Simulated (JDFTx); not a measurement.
System: MgSc(100) (Pm-3m bulk; lattice of mp-1174, not re-optimised at this level), 1x1 cell of 3 atoms in 3 planes (Sc outermost, slab composition MgSc2), area 12.93 Å² a face, 3.6 Å between the outermost planes in a cell 19.6 Å high; k mesh 6×6×1, Fermi width 0.01 Ha, no spin polarisation. Whether this polymorph is the ambient one wasn't checked. Neither spin polarisation nor a larger cell was tried.

Method: PBE, GBRV ultrasoft potentials, plane waves to 20/100 Ha, in JDFTx (a modified build). Vacuum. The outer atoms relax from bulk positions, keeping the cell's symmetry; the lattice is not PBE's own optimum in this code, and that strain can shift the moves by a few hundredths of an ångström. Input:

```
lattice \
  6.7963055209 0.0000000000 0.0000000000 \
  0.0000000000 6.7963055209 0.0000000000 \
  0.0000000000 0.0000000000 37.0386320427
coords-type Lattice
ion Mg 0.0000000000 0.0000000000 0.0000000000 0
ion Sc 0.5000000000 0.5000000000 -0.0917461730 1
ion Sc 0.5000000000 0.5000000000 0.0917461730 1
ion-species pseudo/mg_pbe_v1.4.upf
ion-species pseudo/sc_pbe_v1.upf
elec-cutoff 20 100
elec-ex-corr gga-PBE
coulomb-interaction Slab 001
coulomb-truncation-embed 0 0 0
kpoint-folding 6 6 1
elec-smearing Fermi 0.01
lcao-params 10
elec-n-bands 25
electronic-scf nIterations 100 energyDiffThreshold 1e-07
ionic-minimize nIterations 10 energyDiffThreshold 1e-5 knormThreshold 4e-4
dump-name vac.$VAR
dump End State Ecomponents EigStats BandEigs Forces ElecDensity IonicPositions Fillings Kpoints Dtot
```

### Question
How far do the free atoms of the upper face move along the normal, and how much energy is released?

### Answer
Sc (atom 3) -0.08 Å (positive: outward). The free energy falls by 0.012 eV per cell, 8 mJ/m².
